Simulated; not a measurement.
Values for one crystal, relaxed and computed with r²SCAN (plane waves, PAW); other levels are named.

```yaml
volume_per_atom: 12.66 Å³
electronic_character: metallic (no gap)
Pressure derivative B′: 4.4
Formation energy from the elements (no fitted shifts): 0.18 eV/atom
Density of states at the Fermi level: 0.53 states/eV per atom (mean over ±0.08 eV)
Gap with spin–orbit coupling: none (metallic)
Bulk modulus (Birch–Murnaghan fit): 2760 kbar
```

Task: Which compound is it?
A) ZrHg, L1₀ or tetragonal B2
B) CoMo, L1₀ or tetragonal B2
C) Mo3Ir, A15 (Cr3Si type)
D) MnPt, L1₀ or tetragonal B2

Result: B, CoMo, L1₀ or tetragonal B2

Space group P4/mmm (L1₀ or tetragonal B2). The start of the workflow was typed in or built on a structure type; neither database checked (COD, Materials Project) lists it. Its standing as an ambient phase is unchecked. The cell was relaxed with r²SCAN under the symmetry of its start; its stability against distortions is not shown here. The workflow began spin-polarised and lost its moments. Its formation energy is positive at this level, so the cell may be metastable or incomplete. The references are the lowest solids computed at this level, not always the standard phases. Spin–orbit coupling is left out wherever it is not named.

Potentials: the later of the program's two PAW sets.
